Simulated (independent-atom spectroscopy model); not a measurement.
**Cd₅TeS₄: electron backscattering and penetration**

Material: Cd₅TeS₄, density 4.864 g/cm³ (from a DFT-relaxed cell). Monte Carlo simulation with 6000 electron tracks, free-atom Dirac elastic cross sections and the Joy-Luo stopping power; no straggling, secondaries or channelling.

Beam tilt 45° from the normal.

| beam (keV) | backscatter coefficient | mean exit energy / beam energy | depth holding 99 % of tracks (nm) | median deposition depth (nm) | radius holding 90 % of exits (nm) |
| --- | --- | --- | --- | --- | --- |
| 2 | 0.43 | 0.72 | 56 | 14 | 30 |
| 3 | 0.45 | 0.74 | 98 | 25 | 54 |
| 10 | 0.46 | 0.76 | 600 | 160 | 340 |

Run: 0.36 s of CPU time on 1 thread of Intel(R) Xeon(R) Processor @ 2.60GHz (shared host), peak memory 0.87 GiB.
